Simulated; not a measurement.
Hf$_{3}$N$_{4}$ (I-43d), relaxed and computed with several functionals (plane waves, PAW).

```
functional  a (Å)  gap (eV)  ΔH_f (eV/atom)  B₀ by P(V) fit (GPa)
----------  -----  --------  --------------  --------------------
LDA             ?         ?               ?                     ?
r²SCAN      6.708      1.36           -1.78                   206
PBEsol      6.651      1.02           -1.71                   240
```

Task: Some entries are withheld; supply them.

Result: 
- LDA, a (Å): 6.597
- LDA, gap (eV): 1.01
- LDA, ΔH_f (eV/atom): -1.91
- LDA, B₀ by P(V) fit (GPa): 264

All cells were relaxed under the symmetry of their starts (and spin orders); stability against distortions was not tested throughout. Rows with no word on spin ran without spin polarisation. Spin–orbit coupling is left out wherever it is not named.

Potentials: the later of the program's two PAW sets.

The program is a plane-wave DFT code.

Formation energies count from the lowest solids of the elements computed at the same level, not from gases.
